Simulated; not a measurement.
## NiO: computed property card

NiO:
```yaml
crystal:
  lattice:
    - [1.46181, 0.84398, 4.72580]
    - [-1.46181, 0.84398, 4.72580]
    - [0.00000, -1.68796, 4.72580]
  atoms:
    - { symbol: Ni, position: [0.00000, 0.00000, 0.00000] }
    - { symbol: O, position: [0.75000, 0.75000, 0.75000] }
    - { symbol: Ni, position: [0.50000, 0.50000, 0.50000] }
    - { symbol: O, position: [0.25000, 0.25000, 0.25000] }
```
The run is spin-polarised; directions of the spins, atom by atom: ↑ 0 ↓ 0.

Space group R-3m (No. 166), nearly rock salt; conventional cell (spins ignored) a = b = 2.924 Å, c = 7.089 Å, α = β = 90.00°, γ = 120.00°.

Method: plane-wave PAW PBEsol. The cell and atoms are relaxed at this level. Other levels are named where they apply.

**Cell and energy**

```
Property                                                       Value
-----------------------------------------------------  -------------
Volume per atom                                              8.75 Å³
Density                                                   7.09 g/cm³
Formation energy from the elements (no fitted shifts)  -0.60 eV/atom
```

**Electronic structure**

```
Item                                                                                                                           Value
----------------------------------------  ------------------------------------------------------------------------------------------
Band gap                                                                                                          0.73 eV (indirect)
Valence-band maximum                      off the standard path, at k = (0.141, 0.328, 0.328) in fractions of the reciprocal vectors
Conduction-band minimum                   off the standard path, at k = (0.258, 0.258, 0.479) in fractions of the reciprocal vectors
Direct gap at conduction-band minimum                                                                                        0.95 eV
Electron effective mass                                                                                          0.90 mₑ (isotropic)
Hole effective mass                                                                            0.48, 0.94, 7.5 mₑ (principal values)
```

**Magnetism**

```
Property                    Value
--------------  -----------------
Magnetic order  antiferromagnetic
Net moment       0.00 μB per atom
```

**Mechanics**

```
Quantity                                                                      Result
--------------------------------------------  --------------------------------------
Bulk modulus (Birch–Murnaghan fit)                                           222 GPa
Pressure derivative B′                                                           4.5
Mechanical stability                          stable (all eigenvalues of C positive)
Hill bulk and shear moduli                                          222 and 75.9 GPa
Young's modulus                                                              205 GPa
Poisson's ratio                                                                 0.35
Debye temperature from the elastic constants                                   531 K
```

**Dielectric response**

```
Quantity                                                                      Value
--------------------------------------------------------  -------------------------
Electronic dielectric constant ε∞ (DFPT)                  22.0 (xx = yy), 22.7 (zz)
Static dielectric constant ε0 (ions relaxed, cell fixed)  29.8 (xx = yy), 37.2 (zz)
Born charges (a third of the trace)                             Ni +2.32, O -2.32 e
```

**Phonons**

```
Property                                                            Result
--------------------------------------------------  ----------------------
Highest zone-centre frequency (without LO–TO term)               431 cm^-1
Zone-centre stability                               no imaginary mode at Γ
```

The cell lies within 0.08 Å of space group Fm-3m (rock salt), so the lower symmetry may be a remainder of the relaxation or due to the spin order. The PBEsol relaxation kept the symmetry of its start, as lowered by the spin order. Magnetic state: antiferromagnetic, chosen from 3 collinear starts compared on coarse meshes (ties went to the first, and starts can fall back to one state), not a proven ground state. Textbook magnetic order: antiferromagnetic. No Hubbard U is applied. Point labels and valley counts follow the cell and symmetry of the run, lower than the named group. The references are the lowest solids computed at this level, not always the standard phases (solids in place of the gases).

Potentials: the earlier of the program's two PAW sets. The files were generated under PBE; for other functionals the program regenerates the frozen cores, and for LDA and PBEsol the local potential too.
